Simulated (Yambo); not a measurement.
Yambo run on a free-standing CdCl2 monolayer (symmetry P-3m1, slab cell 15.9 Å high). The wavefunctions are PBEsol (pw.x of Quantum ESPRESSO, ONCV potentials, no spin-orbit coupling) ones on a 6×6×1 mesh (17 occupied bands); a = 3.8156 Å, b = 3.8156 Å, c = 15.9000 Å, α = 90.00°, β = 90.00°, γ = 120.00°.

Yambo input:

```
rim_cut
HF_and_locXC
RandQpts= 100000
RandGvec= 2 Ry
CUTGeo= "slab z"
EXXRLvcs= 102 Ry
VXCRLvcs= 408 Ry
% QPkrange
 1 | 1 | 17 | 18 |
%
```

k points by index: 1 = Γ.

The o-*.hf file then holds:

```
#    K-point    Band    Eo [eV]    Ehf [eV]    Vxc [eV]    Vnlxc [eV]
#
    1    17    0.000000    -4.408888    -16.22393    -20.63282
    1    18    4.001031    8.180127    -11.70028    -7.521188
```
Exchange alone, without screening.

Geometry relaxed with PBEsol.

This is a model layer cut from the bulk structure; whether it is stable on its own was not checked.
